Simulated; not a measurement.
NiO (nearly rock salt, R-3m) under volume change, plane-wave PAW PBEsol, shape and atoms relaxed at each volume.

```
V (Å³/atom)  E − E(relaxed) (meV/atom)  P (GPa)
-----------  -------------------------  -------
7.959                             58.5    26.01
8.221                             24.5    15.85
8.483                              [?]      [?]
8.746                              0.0     0.00
9.008                              [?]      [?]
9.270                             19.6   -11.36
9.533                             42.0   -15.76
```

Task: Some entries are withheld; supply them.

Result: 
- 9.008, E − E(relaxed) (meV/atom): 5.2
- 9.008, P (GPa): -6.15
- 8.483, E − E(relaxed) (meV/atom): 5.8
- 8.483, P (GPa): 7.26

Task: What does a third-order Birch–Murnaghan fit give for V₀, B₀ and B′?

Result: V₀ = 8.75 Å³/atom, B₀ = 222 GPa, B′ = 4.5.

The cell lies within 0.08 Å of space group Fm-3m (rock salt), so the lower symmetry may be a remainder of the relaxation or due to the spin order. The cell was relaxed with PBEsol under the symmetry of its start, as lowered by the spin order; of distortions, only those at the zone centre were tested. Magnetic state: antiferromagnetic, chosen from 3 collinear starts compared on coarse meshes (ties went to the first, and starts can fall back to one state), not a proven ground state. Textbook magnetic order: antiferromagnetic. No Hubbard U is applied.

Potentials: the earlier of the program's two PAW sets. The files were generated under PBE; for other functionals the program regenerates the frozen cores, and for LDA and PBEsol the local potential too.
